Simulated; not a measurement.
# ZrBi in the antiNiAs structure

Computed with an electronic-structure code (plane waves, PAW, 420 eV cutoff): PBE, scalar-relativistic, no spin polarisation, Γ-centred 10×10×6 mesh, 0.05 eV Gaussian smearing; PAW files: the program's generated set soft_2.

Space group P6_3/mmc (No. 194). a = 4.039 Å, b = 4.039 Å, c = 7.661 Å, α = 90.00°, β = 90.00°, γ = 120.00°
| atom | site | symmetry | x | y | z |
| --- | --- | --- | --- | --- | --- |
| Zr | 2c | -6m2 | 0.3333 | 0.6667 | 0.2500 |
| Bi | 2a | -3m. | 0.0000 | 0.0000 | 0.0000 |

This is a trial structure; measured cells of the compound in the Crystallography Open Database are in space group Cmcm.

The cell above was scaled in volume, and shape and atoms were relaxed at each volume within its symmetry. Energies are counted from the cell above.

Cell and atoms are those of this level's equilibrium.

```csv
V (Å³/atom),ΔE (meV/atom),P (GPa)
25.57,20.8,4.7
25.97,10.8,3.3
26.51,2.7,1.6
27.05,0.0,0.0
27.59,2.4,-1.4
28.14,?,?
28.95,27.4,-4.4
29.76,53.5,-5.9
```

**Question.** Fill in the withheld row.

**Answer.** ΔE (meV/atom): 9.3, P (GPa): -2.7.

**Question.** What do the points give for the equilibrium volume, the bulk modulus and its pressure derivative (third-order Birch–Murnaghan)?

**Answer.** V0 = 27.06 Å³/atom, B0 = 74 GPa, B0′ = 3.7.

B0·V0 = 73.9 GPa × 27.06 Å³ = 12.48 eV/atom sets the scale: near the minimum ΔE ≈ ½ B0 V0 x², with x = V/V0 − 1, and a pressure of 0.7 GPa squeezes the volume by about 1 %. At the ends of the curve: x = −5.5 % predicts 19.1 meV/atom and the run gives 20.8; x = +10.0 % predicts 62.0 meV/atom and the run gives 53.5. Compression costs more and expansion less than the parabola says, since the crystal stiffens as it shrinks; B0′ measures that.

No spin–orbit coupling, a notable omission for heavy elements. The run is a metal.

Wall-clock times with 4 atoms in the input, where recorded: PBE fixed-volume relaxation (7 runs), 18 to 24 s each; PBE single point, 46 s. They ran on 2 threads of Arm Neoverse V2. Launch command: `dft run input.yaml --threads 2 --pin off --max-ram 2662MiB --backend cpu --events-out ev --progress --plain --runs-dir out`. This isn't a like-for-like benchmark. The hosts were shared with other jobs. The program was a development build.
